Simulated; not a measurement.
One crystal and one scan (energy against volume) at two levels, PBE (plane waves to 420 eV, PAW, scalar-relativistic) and PBEsol (plane waves to 420 eV, PAW, scalar-relativistic), each from its own relaxed cell and on its own mesh. The cell shown is that of PBE.

hypothetical Pt (diamond)

```
Pt
1.0
    0.00000     2.88780     2.88780
    2.88780     0.00000     2.88780
    2.88780     2.88780     0.00000
Pt
2
Direct
  0.25000   0.25000   0.25000
  0.00000   0.00000   0.00000
```

The volume is varied about the relaxed value V₀ at fixed cell shape. Symmetry pins the atoms to their sites.

Energies are smeared free energies. Pt is run without spin polarisation. Pt was placed on the diamond prototype; in this space group it isn't among the measured cells at hand, so it is a hypothetical phase, unless it forms under other conditions; the measured ambient cells at hand have space group No. 225. Pt was relaxed with its symmetry unable to fall. Spin-orbit coupling is left out, though Pt is heavy. Percentages come from the unrounded values. Both scans cover V/V₀ from 0.900 to 1.100.

Results of PBE:

Lattice constant a (Å): 5.776
Pressure at the smallest volume (GPa): 16.1
Energy cost of the largest compression (meV/atom): 108
Energy cost of the largest expansion (meV/atom): 70
Bulk modulus B₀ (third-order Birch-Murnaghan fit) (GPa): 114.7
Pressure for 5 % compression (fit) (GPa): 6.8

Problem. Estimate the PBEsol values.

Solution. 
```
quantity                                                 PBEsol     PBE − PBEsol
-------------------------------------------------------  ------  ---------------
Lattice constant a (Å)                                    5.688  +0.088 (+1.5 %)
Pressure at the smallest volume (GPa)                      18.9     -2.8 (-15 %)
Energy cost of the largest compression (meV/atom)           122      -14 (-11 %)
Energy cost of the largest expansion (meV/atom)              80      -10 (-12 %)
Bulk modulus B₀ (third-order Birch-Murnaghan fit) (GPa)   135.7    -21.0 (-15 %)
Pressure for 5 % compression (fit) (GPa)                    8.0     -1.2 (-15 %)
```

PBE gives the higher value for: lattice constant a. PBE gives the lower value for: pressure at the smallest volume; energy cost of the largest compression; energy cost of the largest expansion; bulk modulus B₀; pressure for 5 % compression. Neither level is exact: the differences show how much the result hangs on the functional.

(Under strain, the slope of the energy per volume gives the stress and its curvature an elastic modulus.)
